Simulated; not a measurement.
Given:

ScBi:
```xyz
2
Lattice="0.0000 3.0158 3.0158 3.0158 0.0000 3.0158 3.0158 3.0158 0.0000" Properties=species:S:1:pos:R:3 pbc="T T T"
Sc     3.0158     3.0158     3.0158
Bi     0.0000     0.0000     0.0000
```

This is the PBE-relaxed structure.

### Question
All from the unnamed program at the PBE level (PAW), unless another level is named. Predict the formation energy from the elements (no fitted shifts).

### Answer
-66 kJ/mol-atom.

### Question
Next, the density of states at the Fermi level?

### Answer
0.19 states/eV per atom (mean over ±0.08 eV).

Space group Fm-3m (rock salt). The workflow started from a Materials Project entry (that database holds measured and hypothetical structures alike); the Crystallography Open Database copy checked does not list it. With Sc and Bi taken as one species the cell has the higher symmetry Pm-3m, so it may be an ordered model of a mixed-site phase. Its standing as an ambient phase is unchecked. The PBE relaxation kept the symmetry of its start; whether a distortion lowers the energy is not shown. The run is not spin-polarised. The references are the lowest solids computed at this level, not always the standard phases. Scalar-relativistic: spin–orbit coupling is off unless named, which matters more the heavier the elements.

Potentials: the later of the program's two PAW sets.
